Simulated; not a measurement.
TiAl3 in space group Pmm2 (No. 25; Ti on 1b, Al on 1d, Al on 1c, Al on 1a) at seven volumes, LDA (plane waves, PAW), shape and atoms relaxed at each. One row is withheld.

```tsv
V (Å³/atom)	P (GPa)
14.074	12.41
14.538	?
15.002	3.52
15.465	0.00
15.929	-3.01
16.393	-5.60
16.857	-7.80
```

Q: Fit the shown pressures and predict the withheld one.

A: Third-order Birch–Murnaghan: P = (3/2)B₀(x^(7/2) − x^(5/2))[1 + (3/4)(B′ − 4)(x − 1)] with x = (V₀/V)^(2/3). Least squares on the six rows gives V₀ = 15.466 Å³/atom, B₀ = 108.3 GPa, B′ = 4.14. At V = 14.538, x = 1.0421 and P = 7.62 GPa. The run itself gave 7.62 GPa.

The first step of the workflow began from a Materials Project structure, measured or hypothetical; the Crystallography Open Database copy checked does not list it. With Ti and Al taken as one species the cell has the higher symmetry P6_3/mmc, so it may be an ordered model of a mixed-site phase. Whether it is the stable phase at ambient conditions was not checked. The cell was relaxed with LDA under the symmetry of its start; its stability against distortions is not shown here. The run is not spin-polarised.

Potentials: the later of the program's two PAW sets.
